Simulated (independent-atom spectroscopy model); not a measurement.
Neutron scattering length density of NaCeS₂

Material: NaCeS₂, density 3.796 g/cm³ (from a DFT-relaxed cell). Calculated from tabulated bound coherent scattering lengths (real part) and cross sections, with absorption scaled as 1/v; nuclear scattering only.

Wavelength 1 Å.

- Scattering length density: 1.42 × 10⁻⁶ Å⁻²
- Critical q: 0.00846 Å⁻¹
- Absorption coefficient: 0.0124 cm⁻¹
- Incoherent coefficient: 0.0164 cm⁻¹
- N × coherent cross section (no crystal structure): 0.0668 cm⁻¹
- 1/e length, absorption and incoherent: 347 mm
- X-ray scattering length density at Cu Kα (rₑNΣf₁, Henke): 28.3 × 10⁻⁶ Å⁻²
